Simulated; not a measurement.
CdBr2:
```
CELL_PARAMETERS angstrom
      1.99823     1.15368     6.36059
     -1.99823     1.15368     6.36059
      0.00000    -2.30736     6.36059
ATOMIC_POSITIONS crystal
  Cd 0.00000 0.00000 0.00000
  Br 0.74854 0.74854 0.74854
  Br 0.25146 0.25146 0.25146
```

Relaxed with r²SCAN+D4. Special points in fractions of this cell's reciprocal vectors: Γ (0.000, 0.000, 0.000); T (0.500, 0.500, 0.500); H2 (0.811, 0.189, 0.500); H0 (0.500, -0.189, 0.189); L (0.500, 0.000, 0.000); S0 (0.344, -0.344, 0.000); S2 (0.656, 0.000, 0.344); F (0.500, 0.000, 0.500).

Q: List the band energies nearest the valence-band maximum at these points for r²SCAN+D4 (plane waves, PAW).

A: In eV from the valence-band maximum; about four levels below and three above (degenerate sets whole), none deeper than 8.9 eV; points with the same levels are listed once.

| k | below | above |
|---|---|---|
| Γ | -0.46 -0.46 -0.20 -0.15 -0.15 | 3.46 5.99 8.68 8.68 |
| T | -0.57 -0.57 -0.04 -0.04 | 4.61 6.03 8.91 8.91 |
| H2 | -2.14 -1.77 -0.53 -0.43 | 4.89 7.63 8.29 |
| L | -1.60 -1.35 -0.74 -0.34 | 4.61 7.09 8.81 |
| S0 | -2.31 -1.79 -0.53 -0.45 | 4.92 7.78 8.23 |
| F | -1.52 -1.27 -0.10 -0.04 | 4.00 6.35 8.27 |

Space group R-3m. The workflow started from a Materials Project entry (that database holds measured and hypothetical structures alike); the Crystallography Open Database files this formula in space group No. 166, but the cells were not matched. Its standing as an ambient phase is unchecked. Symmetry was held in the r²SCAN+D4 relaxation; its stability against distortions is not shown here. Scalar-relativistic: spin–orbit coupling is off unless named, which matters more the heavier the elements.

Potentials: the later of the program's two PAW sets.
